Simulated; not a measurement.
Formation energy of ThZr2

Method: PBEsol, scalar-relativistic; no spin polarisation; PAW, 420 eV, 10×10×4 k-mesh, Gaussian smearing of 0.05 eV; PAW files: the program's generated set soft_2.

The chain of runs began from a structure of the Materials Project database, expanded in volume; all values here are this work's own. Such entries can be computed or ordered models and not known phases.

It takes space group P-3m1 (No. 164, trigonal). Conventional cell: a = 3.328 Å, b = 3.328 Å, c = 7.733 Å, α = 90.00°, β = 90.00°, γ = 120.00°. Th (site symmetry -3m) has 6 Zr at 3.25 Å and 6 Th at 3.33 Å as nearest neighbours. Around Zr (site symmetry 3m) lie 9 Zr at 3.15 to 3.33 Å and 3 Th at 3.25 Å. (Shells end 15 % past the nearest neighbour.)

The elements were computed in their standard states with the same datasets, cutoff and functional (metals past bismuth relaxed, though not below 94.5 % of their measured volumes, the rest of the way estimated from pressure and bulk modulus). Absolute energies hang on the potentials; compare differences alone.

Energy of the relaxed cell (3 atoms, smearing extrapolated to zero): -21313.047 eV. Elements, in eV/atom: Th -13056.138, Zr -4128.636.

Q: What is the formation energy?

A: [-21313.047 − (1 × -13056.138 + 2 × -4128.636)] / 3 = 0.12 eV/atom, or 12 kJ per mole of atoms.

The value is for 0 K, without zero-point energy. A positive value means that this structure is unstable even against the elements at this level.

Spin–orbit coupling, which matters for such heavy elements, is left out.

Timing: the PBEsol single point behind this (3 atoms in its input) needed 7.8 s on 4 threads (processor not recorded). The command was `dft run input.yaml --threads 4 --pin off --max-ram 4096MiB --backend cpu --events-out ev --progress --plain --runs-dir out`. The program was a development build.
